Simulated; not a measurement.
Screening candidate structures of KTmI4

These are results of DFT PBE, scalar-relativistic, plane waves, PAW, and for the lanthanide a 4f-in-core norm-conserving potential, in the program, not measurements. The screen uses 690 eV, coarse Γ-centred meshes (up to 0.6 Å⁻¹ on the start cell), Gaussian smearing of 0.15 eV, tolerances of 0.08 eV/Å and 0.8 GPa and 16 steps at most, with the symmetry of each start kept. No spin polarisation. Energies are free energies per atom, good to about 0.1 eV/atom between metallic cells, end volumes are rough, and groups of ends are read at 0.1 Å.

The candidates are structure types from databases with the species swapped and random cells on Wyckoff sites, with guessed sizes.

```csv
#,made from,sites,V start (Å³/atom)
1,PrNdAl4 cell (F-43m),K 4a; Tm 4c; I 16e,43.4
2,TbAlCo4 cell (Cmmm),"K 2c; Tm 2a; I 4i, 4f",40.8
3,random sites (R-3m),"K 3b; Tm 3a; I 6c, 6c",43.4
4,random sites (I4/mmm),K 2b; Tm 2a; I 8j,45.8
5,random sites (P6mm),"K 1a; Tm 1a; I 2b, 2b",43.0
6,random sites (I4/mmm),K 2a; Tm 2b; I 8h,40.3
7,random sites (P3m1),"K 1b; Tm 1c; I 3d, 1b",47.6
8,random sites (P3m1),"K 1a; Tm 1b; I 1b, 1c, 1a, 1a",40.1
9,TaTiTe4 cell (P-3m1),"K 1a; Tm 1b; I 2d, 2d",40.7
10,ZrScFe4 cell (F-43m),K 4d; Tm 4a; I 16e,44.1
11,random sites (Immm),K 2d; Tm 2c; I 8l,44.3
12,random sites (P3m1),"K 1a; Tm 1b; I 3d, 1b",49.4
13,HoCu4Ni cell (P-6m2),"K 1a; Tm 1c; I 1e, 3k",39.5
14,FeNiAs4 cell (P2/m),"K 1h; Tm 1a; I 2n, 2m",32.7
15,CaDyAl4 cell (F-43m),K 4c; Tm 4a; I 16e,44.6
16,random sites (R3m),"K 3a; Tm 3a; I 9b, 3a",47.0
17,YMnNi4 cell (F-43m),K 4a; Tm 4d; I 16e,44.0
18,random sites (Cmmm),K 2c; Tm 2a; I 8n,49.9
19,TbAlCo4 cell (Cmmm),"K 2a; Tm 2c; I 4i, 4f",40.8
20,NaHoF4 cell (P4/mmm),K 1d; Tm 1a; I 4i,33.7
21,random sites (P6/mmm),K 1b; Tm 1a; I 4h,49.8
22,random sites (P4/mmm),"K 1c; Tm 1b; I 2e, 2h",46.8
23,ErAlNi4 cell (P-6m2),"K 1a; Tm 1e; I 1c, 3k",42.2
```

Question: Which candidates end lowest after the short relaxation, and how do the others rank?

Answer: The lowest end has space group P2/m (No. 10) and 45.9 Å³/atom; only candidate 14 reaches it. The lowest start before relaxing, candidate 9, ends 0.35 eV/atom higher, so unrelaxed energies would have misled.

```tsv
#	E start (eV/atom)	E end (eV/atom)	end group	V end (Å³/atom)	finished	same end as
14	0.50	0.00	P2/m	45.9	yes	-
20	0.47	0.18	P4/mmm	40.9	yes	-
16	2.61	0.19	R3m	84.7	yes	-
18	0.59	0.29	Cmmm	61.5	yes	-
6	1.48	0.32	I4/mmm	67.0	yes	-
11	2.34	0.34	Immm	61.1	stopped early	-
9	0.47	0.35	P-3m1	40.4	yes	-
7	1.57	0.35	P3m1	60.5	yes	-
3	1.59	0.36	R-3m	40.6	yes	-
19	0.92	0.41	Cmmm	44.1	yes	-
8	1.70	0.44	P3m1	38.3	stopped early	-
13	1.07	0.57	P-6m2	54.0	yes	-
22	1.35	0.71	P4/mmm	69.1	yes	-
2	1.33	0.82	Cmmm	47.2	yes	-
5	1.17	0.93	P6mm	46.6	yes	-
21	1.97	0.99	P6/mmm	40.7	yes	-
12	2.69	1.00	P3m1	51.2	stopped early	-
23	1.53	1.34	P-6m2	44.4	yes	-
10	1.43	1.43	F-43m	44.1	yes	-
1	1.43	1.43	F-43m	43.4	yes	10
17	1.43	1.43	F-43m	44.0	yes	10
15	1.43	1.43	F-43m	44.6	yes	10
4	2.19	1.63	I4/mmm	59.8	yes	-
```

Energies count from the lowest end; groups are read at 0.1 Å. Cells stopped early, at the step cap or the time limit, are upper bounds. Ends are matched loosely, so a merged end can be a slightly distorted copy, and ends listed apart can be strained forms of one structure.

No dispersion correction is applied, so the spacing and binding between layers, chains or molecules are poorly described (R3m, Cmmm), and this can change margins and order among such cells. Spin–orbit coupling, which can matter for I, is left out. The runs shown took about 37 CPU minutes on Arm Neoverse V2, a shared host. Some structure types and database cells were kept out of the candidates from the start, so a known form may be missing.

The lanthanide is trivalent by construction, without f bands, f moments or other valences.
